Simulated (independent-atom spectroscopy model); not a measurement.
## Dy₂Ge₃Pt₉: X-ray fluorescence

Material: Dy₂Ge₃Pt₉, density 16.277 g/cm³ (from a DFT-relaxed cell). Calculated with the Sherman equation for a thick sample under monochromatic light: primary fluorescence only, ideal detector. Only a fixed set of main lines is modelled (Kα, Kβ; from Sc Lℓ, Lη, Lα, Lβ1-4,6,15, Lγ1-3; from Gd Mα and Mβ, which are rough), and Siegbahn partners within 80 eV are merged at their weighted mean. Lines under 1 keV or 0.3 % are left out.

Conditions: 8.048 keV photons, incidence 45°, take-off 45° from the surface.

```csv
energy (keV),assignment,relative intensity,depth (μm)
1.291,"Dy Mα1,2",0.77,0.14
2.050,"Pt Mα1,2",10.8,0.25
2.127,Pt Mβ,5.6,0.26
5.743,Dy Lℓ,3.5,0.72
6.491,"Dy Lα1,2",100.0,0.87
7.374,Dy Lβ6,1.2,1.0
7.636,"Dy Lβ2,15",21.1,1.1
```

The depth is the 1/e sampling depth of each line in this geometry.

No peak is listed for Ge: its lines are not excited, lie outside the range or fall under the cut.
